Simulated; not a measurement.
Q: Each is relaxed and computed with DFT-PBE with PAW potentials. Which is the only metal?
(A) SiSe2, Ibam (Se on 8j, Si on 4a)
(B) VSi2, I4/mcm (Si on 8h, V on 4a)
(C) HfSiO4, I4_1/amd (Hf on 4a, Si on 4b, O on 16h)
(D) SiO2, CdI2 type

A: B, VSi2, I4/mcm (Si on 8h, V on 4a). VSi2: metal; SiO2: gap 6.25 eV (indirect); HfSiO4: gap 5.31 eV (indirect); SiSe2: gap 2.21 eV (indirect). Constructed cells (a structure type filled with these elements, in neither database checked): VSi2, I4/mcm (Si on 8h, V on 4a); SiO2, CdI2 type. Not the usual ambient phase: SiO2, CdI2 type. Relaxed far from the usual cell of the phase: SiSe2, Ibam (Se on 8j, Si on 4a). Began spin-polarised and lost the moments: VSi2, I4/mcm (Si on 8h, V on 4a). Weakly bound layers, chains or molecules computed without a dispersion correction, so cells and soft constants are ill determined: SiO2, CdI2 type; SiSe2, Ibam (Se on 8j, Si on 4a). All cells were relaxed under the symmetry of their starts (and spin orders); stability against distortions was not tested throughout. Rows with no word on spin ran without spin polarisation. Scalar-relativistic: spin–orbit coupling is off unless named, which matters more the heavier the elements.

Potentials: the later of the program's two PAW sets.
